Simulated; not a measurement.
An input:

Input:
```yaml
crystal:
  lattice:
    - [2.9525960811, 0.0, 0.0]
    - [-1.4762980405, 2.5570232133, 0.0]
    - [0.0, 0.0, 4.811796381]
  atoms:
    - { symbol: Ti, position: [0.3333333333, 0.6666666667, 0.7312193118] }
    - { symbol: Ti, position: [0.6666666667, 0.3333333333, 0.2687806882] }
    - { symbol: O, position: [0.0, 0.0, 0.0] }
kpoints:
  mp_grid: { grid: [16, 16, 9] }
  band_path:
    path:
      - [[0.0, 0.0, 0.0], [0.5, 0.0, 0.0], [0.3333333333, 0.3333333333, 0.0], [0.0, 0.0, 0.0], [0.0, 0.0, 0.5], [0.5, 0.0, 0.5], [0.3333333333, 0.3333333333, 0.5], [0.0, 0.0, 0.5]]  # Γ-M-K-Γ-A-L-H-A
      - [[0.5, 0.0, 0.5], [0.5, 0.0, 0.0]]  # L-M
      - [[0.3333333333, 0.3333333333, 0.5], [0.3333333333, 0.3333333333, 0.0]]  # H-K
    npoints: 12
hamiltonian:
  xc: r2scan
  pseudopotentials: { paw: { folder: ./paw }, kind: paw }
scf:
  n_extra_bands: 8
  convergence: { dr2_threshold: 0.0000000001 }
  occupations: { method: gaussian, width: 0.05 }
checkpoint: { write: metal.run }
output:
  forces: true
  stress: true
  eigenvalues: true
  cutoff_correction: 700 eV
  dos:
    e_range: [-15.0, 12.0]
    de: 0.05
    nscf_kmesh: { grid: [24, 24, 13] }
    projected: { site_lists: { cell: [O, Ti] } }
```

Problem. How many symmetry operations and irreducible k-points will the run report?

Solution. 12 operations, 234 of 2304 k-points.

Problem. With a cutoff of 500 eV, how many plane waves at Γ?

Solution. 941.

It took very roughly 110 core-seconds on shared server cores.

Space group P-3m1 (anti-CdI2 type). The workflow started from a Materials Project entry (that database holds measured and hypothetical structures alike); the Crystallography Open Database files this formula in space group No. 164, but the cells were not matched. Its standing as an ambient phase is unchecked. Symmetry was held in the r²SCAN relaxation; its stability against distortions is not shown here. The run is not spin-polarised. Without spin polarisation and U, an open-shell compound can come out a false metal.

Potentials: the earlier of the program's two PAW sets. The files were generated under PBE; for other functionals the program regenerates the frozen cores, and for LDA and PBEsol the local potential too.

The program is a plane-wave DFT code.
